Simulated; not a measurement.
As₂Se₃:
```
CELL_PARAMETERS angstrom
      4.50856     0.00000     0.00000
      0.00000    10.38723     0.00000
     -4.40476     0.00000    12.04552
ATOMIC_POSITIONS crystal
  As 0.37917 0.19677 0.26623
  As 0.62083 0.80323 0.73377
  As 0.62083 0.69677 0.23377
  As 0.37917 0.30323 0.76623
  As 0.10730 0.32203 0.48732
  As 0.89270 0.67797 0.51268
  As 0.89270 0.82203 0.01268
  As 0.10730 0.17797 0.98732
  Se 0.86580 0.12471 0.40405
  Se 0.13420 0.87529 0.59595
  Se 0.13420 0.62471 0.09595
  Se 0.86580 0.37529 0.90405
  Se 0.30983 0.39947 0.34600
  Se 0.69017 0.60053 0.65400
  Se 0.69017 0.89947 0.15400
  Se 0.30983 0.10053 0.84600
  Se 0.54560 0.29245 0.12221
  Se 0.45440 0.70755 0.87779
  Se 0.45440 0.79245 0.37779
  Se 0.54560 0.20755 0.62221
```

Relaxed with r²SCAN. Special points in fractions of this cell's reciprocal vectors: Γ (0.000, 0.000, 0.000); Z (0.000, 0.500, 0.000); D (0.000, 0.500, 0.500); B (0.000, 0.000, 0.500); A (-0.500, 0.000, 0.500); E (-0.500, 0.500, 0.500); C2 (-0.500, 0.500, 0.000); Y2 (-0.500, 0.000, 0.000).

Task: List the band energies nearest the valence-band maximum at these points for r²SCAN (plane waves, PAW).

Result: In eV from the valence-band maximum; about four levels below and three above (degenerate sets whole), none deeper than 8.9 eV; points with the same levels are listed once.

```tsv
k	below	above
Γ	-0.52 -0.35 -0.30 -0.22	1.81 2.05 2.20
Z	-0.50 -0.50 -0.38 -0.38	1.82 1.82 2.38 2.38
D	-0.44 -0.44 -0.26 -0.26	1.91 1.91 2.24 2.24
B	-0.29 -0.29 -0.26 -0.26	1.85 1.85 2.34 2.34
A	-0.67 -0.67 -0.37 -0.37	2.45 2.45 2.90 2.90
E	-0.51 -0.51 -0.50 -0.50	2.37 2.37 2.73 2.73
C2	-0.35 -0.35 -0.12 -0.12	2.37 2.37 2.57 2.57
Y2	-0.37 -0.34 -0.22 0.00	2.35 2.44 2.61
```

Space group P2_1/c. The first step of the workflow began from a Materials Project structure, measured or hypothetical; the Crystallography Open Database files this formula in space group No. 14, but the cells were not matched. Its standing as an ambient phase is unchecked. The cell was relaxed with r²SCAN under the symmetry of its start; its stability against distortions is not shown here. A crystal of weakly bound layers computed without a dispersion correction: the cell and the soft elastic constants depend strongly on that. Scalar-relativistic: spin–orbit coupling is off unless named, which matters more the heavier the elements.

Potentials: the later of the program's two PAW sets.
